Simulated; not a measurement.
MnNi (CsCl type, here very slightly tetragonal), relaxed with PBEsol (plane waves, PAW): a = 2.8692 Å, b = 2.8692 Å, c = 2.8663 Å, α = 90.00°, β = 90.00°, γ = 90.00°.

- ΔH_f (eV/atom) = 0.09
- spin order and moments (μB) = ferromagnetic; net 2.15 per atom; largest site about 3.6

Q: The same phase is relaxed and computed with r²SCAN in the same code. What are the cell and these values now?

A: a = b = c = 2.9210 Å, α = β = γ = 90.00°.

* **ΔH_f (eV/atom)**: -0.29
* **spin order and moments (μB)**: ferromagnetic; net 2.40 per atom; largest site about 4.0

Spin orders computed, not proven ground states: MnNi, CsCl type with PBEsol ferromagnetic; MnNi, CsCl type with r²SCAN ferromagnetic. At ambient conditions real MnNi is an antiferromagnet of the tetragonal L1₀ (CuAu) type, so the moments and formation energies here belong to a ferromagnetic CsCl-type cell, not to that phase. All cells were relaxed under the symmetry of their starts (and spin orders); stability against distortions was not tested throughout.

Potentials: the later of the program's two PAW sets.

The program is a plane-wave DFT code.

Formation energies count from the lowest solids of the elements computed at the same level, not from gases.

The manganese reference is α-Mn with PBEsol, but with r²SCAN it is an antiferromagnetic Cmcm phase, not α-Mn (plain r²SCAN puts it about 0.13 eV/atom below the α-Mn state found).
